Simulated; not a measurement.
# How far is this Cd₂S₅ from the hull?

Theory: DFT PBE, scalar-relativistic, plane waves, PAW. All cells share a 420 eV cutoff and Γ-centred k meshes spaced about 0.3 Å⁻¹ or finer (0.25 for metals, 2π included). No spin polarisation.

The zero of energy is the elements' standard structures at the same level; no fitted shifts are applied.

All energies are static (0 K, no zero-point motion). No dispersion correction is applied, so the spacing and binding between layers, chains or molecules are poorly described (Cd2S5 P1). The reference form of S is held partly by dispersion forces, which this level lacks.

The competitors are the elements and 3 reference phases of this chemical system (from databases or known types: Cd2S, CdS, CdS2), relaxed at the same level; other known phases may be missing.

The candidate was reached from: a cell proposed by chemical analogy.

```
Cd S
1.0
     4.29556    0.00000    0.00000
     0.06666    6.61316    0.00000
     1.26337    0.62770    8.48789
Cd S
2 5
Direct
  0.04141 0.11895 0.85446
  0.56324 0.61592 0.79859
  0.08034 0.79420 0.72672
  0.96263 0.38607 0.29472
  0.25161 0.29095 0.45666
  0.58651 0.52055 0.42805
  0.51427 0.27337 0.93981
```

Problem. Where does it stand against these competitors?

Solution. Not stable. Its formation energy is -0.243 eV/atom. The lowest competing mixture at this composition is this:

```json
{"phase": "S", "space group": "-", "source": "element", "share of atoms": "0.4286", "ΔE_f (eV/atom)": "-0.0011"}
{"phase": "CdS", "space group": "P6_3mc (No. 186)", "source": "COD", "share of atoms": "0.5714", "ΔE_f (eV/atom)": "-0.660"}
```

The lowest database cell of S (-0.0011) lies slightly below the reference, hence the non-zero entry.

The mixture lies at -0.378 eV/atom, and the candidate lies 135 meV/atom above it. The candidate matches no cell in the subsets of the Crystallography Open Database and the Materials Project at hand. It is metastable at best. Phonons aren't part of this comparison. It holds S–S chains (shortest 2.06 Å).
